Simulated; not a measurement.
An input:

Input:
```yaml
crystal:
  lattice:
    - [7.5723898118, 0.0, 0.0]
    - [0.0, 7.5723898118, 0.0]
    - [0.0, 0.0, 3.8778802881]
  atoms:
    - { symbol: W, position: [0.7320468895, 0.2320468895, 0.0547637402] }
    - { symbol: W, position: [0.2320468895, 0.2679531105, 0.9452362598] }
    - { symbol: W, position: [0.2679531105, 0.7679531105, 0.0547637402] }
    - { symbol: W, position: [0.7679531105, 0.7320468895, 0.9452362598] }
    - { symbol: O, position: [0.7444210912, 0.2444210912, 0.5107211183] }
    - { symbol: O, position: [0.2444210912, 0.2555789088, 0.4892788817] }
    - { symbol: O, position: [0.2555789088, 0.7555789088, 0.5107211183] }
    - { symbol: O, position: [0.7555789088, 0.7444210912, 0.4892788817] }
    - { symbol: O, position: [0.2508006142, 0.0056326958, 0.0041012615] }
    - { symbol: O, position: [0.0056326958, 0.7491993858, 0.9958987385] }
    - { symbol: O, position: [0.7491993858, 0.9943673042, 0.0041012615] }
    - { symbol: O, position: [0.9943673042, 0.2508006142, 0.9958987385] }
    - { symbol: O, position: [0.7508006142, 0.4943673042, 0.9958987385] }
    - { symbol: O, position: [0.5056326958, 0.7508006142, 0.0041012615] }
    - { symbol: O, position: [0.2491993858, 0.5056326958, 0.9958987385] }
    - { symbol: O, position: [0.4943673042, 0.2491993858, 0.0041012615] }
kpoints:
  mp_grid: { grid: [4, 4, 7] }
  band_path:
    path:
      - [[0.0, 0.0, 0.0], [0.0, 0.5, 0.0], [0.5, 0.5, 0.0], [0.0, 0.0, 0.0], [0.0, 0.0, 0.5], [0.0, 0.5, 0.5], [0.5, 0.5, 0.5], [0.0, 0.0, 0.5]]  # Γ-X-M-Γ-Z-R-A-Z
      - [[0.0, 0.5, 0.0], [0.0, 0.5, 0.5]]  # X-R
      - [[0.5, 0.5, 0.0], [0.5, 0.5, 0.5]]  # M-A
      - [VBM, CBM]
    npoints: 7
basis: { xc_grid: 2 }
hamiltonian:
  xc: pbesol
  pseudopotentials: { kind: paw }
scf:
  n_extra_bands: 32
  convergence: { dr2_threshold: 0.0000000001 }
  occupations: { method: fixed }
checkpoint: { write: static.run }
output:
  forces: true
  stress: true
  eigenvalues: true
  cutoff_correction: 700 eV
  dos:
    e_range: [-15.0, 12.0]
    de: 0.05
    nscf_kmesh: { grid: [6, 6, 11] }
    projected: { site_lists: { cell: [O, W] } }
```

Q: How many symmetry operations and irreducible k-points will the run report?

A: 8 operations, 24 of 112 k-points.

Q: With a cutoff of 420 eV, how many plane waves at Γ?

A: 4309.

It took roughly 10 core-minutes on shared server cores.

Space group P-42_1m. The workflow started from a Materials Project entry (that database holds measured and hypothetical structures alike); the Crystallography Open Database copy checked does not list it. COD files the formula under space group No. 2, 14, 62, 129, 130, 191, so this cell is another polymorph or a model. Whether it is the stable phase at ambient conditions was not checked. The cell was relaxed with PBEsol under the symmetry of its start; whether a distortion lowers the energy is not shown. No spin polarisation was allowed. No Hubbard U is applied. Spin–orbit coupling is left out wherever it is not named.

Potentials: the later of the program's two PAW sets.

The program is a plane-wave DFT code.
